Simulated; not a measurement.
An input:

Input:
```yaml
crystal:
  lattice:
    - [2.8884102956, 0.0, 0.0]
    - [0.0, 2.8884102956, 0.0]
    - [0.0, 0.0, 2.8884102956]
  atoms:
    - { symbol: V, position: [0.0, 0.0, 0.0] }
    - { symbol: Co, position: [0.5, 0.5, 0.5] }
kpoints:
  mp_grid: { grid: [14, 14, 14] }
  band_path:
    path:
      - [[0.0, 0.0, 0.0], [0.0, 0.5, 0.0], [0.5, 0.5, 0.0], [0.0, 0.0, 0.0], [0.5, 0.5, 0.5], [0.0, 0.5, 0.0]]  # Γ-X-M-Γ-R-X
      - [[0.5, 0.5, 0.5], [0.5, 0.5, 0.0]]  # R-M
    npoints: 18
hamiltonian:
  xc: r2scan
  pseudopotentials: { kind: paw }
magnetization: { spin_polarized: true }
scf:
  n_extra_bands: 10
  convergence: { dr2_threshold: 0.0000000001 }
  occupations: { method: gaussian, width: 0.1 }
checkpoint: { write: metal.run }
output:
  forces: true
  stress: true
  eigenvalues: true
  cutoff_correction: 700 eV
  dos:
    e_range: [-15.0, 12.0]
    de: 0.05
    nscf_kmesh: { grid: [21, 21, 21] }
    projected: { site_lists: { cell: [Co, V] } }
```

Task: How many symmetry operations and irreducible k-points will the run report?

Result: 48 operations, 120 of 2744 k-points.

Task: With a cutoff of 500 eV, how many plane waves at Γ?

Result: 619.

It took about 70 core-seconds (a rough figure) on shared server cores.

Space group Pm-3m (CsCl type). The first step of the workflow began from a Materials Project structure, measured or hypothetical; the Crystallography Open Database copy checked does not list it. With V and Co taken as one species the cell has the higher symmetry Im-3m, so it may be an ordered model of a mixed-site phase. Its standing as an ambient phase is unchecked. The cell was relaxed with r²SCAN under the symmetry of its start; whether a distortion lowers the energy is not shown. The run started spin-polarised, from site moments left out of the input above. Spin order of the final state: ferromagnetic, chosen from 5 collinear starts compared on coarse meshes (ties went to the first, and starts can fall back to one state), not a proven ground state. Other orbital occupations within this spin state were not tried.

Potentials: the later of the program's two PAW sets.

The program is a plane-wave DFT code.
